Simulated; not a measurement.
# Al2InN3 and its competing phases

All numbers below come from an electronic-structure code, DFT PBE, scalar-relativistic, plane waves, PAW. All cells share a 420 eV cutoff and Γ-centred k meshes spaced at most about 0.3 Å⁻¹ (about 0.25 or finer for metals, 2π included). No spin polarisation.

Energies over the elements count from the elements' standard structures at the same level (N₂ as a molecule), with no fitted energy shifts.

These are static total energies at zero pressure.

The competitors are the elements and 5 reference phases of this chemical system (from databases or known types: Al2InN3, AlIn2N3, AlInN2, AlN, InN), relaxed at the same level; other known phases may be missing.

The candidate was reached from: random cell.

Space group P-62m (No. 189). a = 5.250 Å, b = 5.250 Å, c = 2.748 Å, α = 90.00°, β = 90.00°, γ = 120.00°
| atom | site | symmetry | x | y | z |
| --- | --- | --- | --- | --- | --- |
| Al | 2d | -6.. | 0.3333 | 0.6667 | 0.5000 |
| In | 1a | -62m | 0.0000 | 0.0000 | 0.0000 |
| N | 3f | m2m | 0.4118 | 0.0000 | 0.0000 |

**Question.** Where does it stand against these competitors?

**Answer.** Not stable. Its formation energy is -0.159 eV/atom. The lowest competing mixture at this composition is this:

| phase | space group | source | share of atoms | ΔE_f (eV/atom) |
| --- | --- | --- | --- | --- |
| In | - | element | 0.1667 | -0.0017 |
| N₂ gas | - | element | 0.1667 | 0.000 |
| AlN | P6_3mc (No. 186) | COD | 0.6667 | -1.368 |

The lowest database cell of In (-0.0017) lies slightly below the reference, hence the non-zero entry.

The mixture lies at -0.912 eV/atom, and the candidate lies 0.75 eV/atom above it. The candidate matches no cell in the subsets of the Crystallography Open Database and the Materials Project at hand. Such a cell could exist only far from equilibrium.
